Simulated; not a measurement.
## Kick test of a cell of ScSi2

It was reached by relaxing an invented guess, and it needn't be the stable form of this composition.

The calculation used an electronic-structure code, DFT PBE, scalar-relativistic, plane waves, PAW. Settings: cutoff 420 eV, Γ-centred mesh 12×12×12 on the computed 3-atom cell, Gaussian smearing of 0.10 eV; no spin polarisation.

The cell below (3 atoms, space group R-3m (No. 166)) is relaxed within its symmetry.

```cif
data_structure
_symmetry_space_group_name_H-M 'P 1'
_symmetry_Int_Tables_number 1
_cell_length_a 5.1833
_cell_length_b 5.1833
_cell_length_c 5.1833
_cell_angle_alpha 41.641
_cell_angle_beta 41.641
_cell_angle_gamma 41.641
_cell_volume 55.58
loop_
_atom_site_label
_atom_site_type_symbol
_atom_site_fract_x
_atom_site_fract_y
_atom_site_fract_z
_atom_site_occupancy
Sc1 Sc 0.50000 0.50000 0.50000 1
Si1 Si 0.29571 0.29571 0.29571 1
Si2 Si 0.70429 0.70429 0.70429 1
```

For the test a repeat of it with 6 atoms (edges 3.68, 5.18, 6.38 Å) was strained at random (σ = 1.5 % a component), the atoms were moved at random (σ = 0.10 Å), and all was relaxed again on a coarse 6×6×4 mesh (in the run’s order of axes) with 0.20 eV smearing, with no symmetry imposed.

Task: Is the structure stable against such a distortion?

Result: It returns, within 1 meV/atom of the unmoved cell on that mesh and with the same symmetry when read at 0.1 Å (C2/m at 0.01 Å, so small strains and shifts remain). So it is stable against the distortions that fit this cell and that this random move excites. Modes that don't fit the cell aren't tested.

Wall-clock times, where recorded: PBE single point (6 atoms), 14 s; PBE cell relaxation (2 runs, 3 to 6 atoms), 67 s to 3.4 min each. They ran on one thread of Arm Neoverse N1. Launch command: `dft run input.yaml --threads 1 --pin off --max-ram 2560MiB --backend cpu --events-out ev --progress --plain --runs-dir out`. Each time covers all that its run computed. The hosts were shared, so the times are rough. The program was a development build.
